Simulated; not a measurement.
ZrO$_{2}$:
Space group Pca2₁ (No. 29); a = 5.2566 Å, b = 5.0500 Å, c = 5.0703 Å, α = β = γ = 90.00°

| atom | site | symmetry | x | y | z |
|---|---|---|---|---|---|
| Zr | 4a | 1 | 0.0313 | 0.2672 | 0.2473 |
| O | 4a | 1 | 0.3672 | 0.0700 | 0.1087 |
| O | 4a | 1 | 0.2321 | 0.5382 | 0.0000 |

Relaxed at zero pressure with plane-wave PAW PBEsol.

Task: The volume is lowered by 9 % and shape and atoms relax at that volume. What pressure results, and how do the axes share the change?

Result: 20.7 GPa; a -1.9 %, b -2.7 %, c -4.6 %; the energy rises by 65 meV/atom.

Task: The gap sampled on the k-mesh is 3.87 eV before. And after?

Result: 4.00 eV.

Task: Give the new structure.

Result: 
Space group Pca2₁ (No. 29); a = 5.1562 Å, b = 4.9124 Å, c = 4.8356 Å, α = β = γ = 90.00°

```csv
atom,site,symmetry,x,y,z
Zr,4a,1,0.0330,0.2698,0.2309
O,4a,1,0.3921,0.0986,0.1441
O,4a,1,0.2458,0.5505,-0.0190
```

The phase is kept; no other phase was compared at this pressure.

Space group Pca2_1. The cell was relaxed with PBEsol under the symmetry of its start. The run is not spin-polarised. Scalar-relativistic: spin–orbit coupling is off unless named, which matters more the heavier the elements.

Potentials: the later of the program's two PAW sets.
